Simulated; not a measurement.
## Formation energy of ThP (CrB-type structure)

Level of theory: DFT, PBEsol, scalar-relativistic, no spin polarisation; plane waves to 420 eV with PAW datasets, 8×8×8 k-mesh, Gaussian smearing of 0.05 eV; PAW files: the program's generated set soft_2.

The start was a prototype's sites filled with these elements. The Crystallography Open Database lists the compound in space group Fm-3m (rock salt), so this is a trial structure.

Symmetry: Cmcm, No. 63, orthorhombic system. Conventional cell: a = 3.785 Å, b = 11.044 Å, c = 4.416 Å, α = 90.00°, β = 90.00°, γ = 90.00°. Th (site symmetry m2m) has 7 P at 2.90 to 3.24 Å as nearest neighbours. Around P (site symmetry m2m) lie 7 Th at 2.90 to 3.24 Å and 2 P at 3.29 Å. (Neighbours are counted to 15 % beyond the shortest distance.)

The elements were computed in their standard states with the same datasets, cutoff and functional (metals past bismuth relaxed, though not below 94.5 % of their measured volumes, the rest of the way estimated from pressure and bulk modulus). Total energies depend on the potentials used, so only differences within one code and one set of settings carry meaning.

Energy of the relaxed cell (4 atoms, smearing extrapolated to zero): -27597.603 eV. Elements, in eV/atom: Th -13056.138, P -740.037.

Question: What is the formation energy?

Answer: [-27597.603 − (2 × -13056.138 + 2 × -740.037)] / 4 = -1.31 eV/atom, or -127 kJ per mole of atoms.

The value is for 0 K, without zero-point energy. A negative value shows stability against the elements alone, not against other compounds or structures.

A formal count (Th⁴⁺, P³⁻) leaves 1 electron a formula unit beyond the anions' closed shells. It goes into the bands above the anion p states, which fits the metal found.

No spin–orbit coupling, a notable omission for heavy elements.

Wall times with 4 atoms in the input, where recorded: PBEsol single point, 16 s; PBEsol fixed-volume relaxation (4 runs), 18 to 22 s each. They ran on 4 threads of Arm Neoverse V2. Launch command: `dft run input.yaml --threads 4 --pin off --max-ram 4096MiB --backend cpu --events-out ev --progress --plain --runs-dir out`. This isn't a like-for-like benchmark. The hosts were shared, so the times are rough. The program was a development build.
